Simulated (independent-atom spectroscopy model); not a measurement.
# Ion backscattering of CeNi₂As₂

Material: CeNi₂As₂, density 8.168 g/cm³ (from a DFT-relaxed cell). Simulated ion backscattering from a thin film (Rutherford cross sections with L'Ecuyer screening, mean atomic weights, no energy loss or resonances); ideal resolution, and atoms about as light as the ion give no peak.

Conditions: 2 MeV ⁴He ions, scattering angle 150°.

```
energy (keV)  assignment  relative intensity  kinematic factor  cross section (b/sr)
        1550          Ni                46.6            0.7750                  1.15
        1638          As                64.9            0.8191                  1.60
        1798          Ce               100.0            0.8988                  4.94
```

Task: How do the shares of the listed intensity compare with the atomic fractions?

Result: Ce: 47.3 % of the intensity, 20.0 % of the atoms; As: 30.7 % of the intensity, 40.0 % of the atoms; Ni: 22.0 % of the intensity, 40.0 % of the atoms. The Rutherford cross section grows roughly as Z².
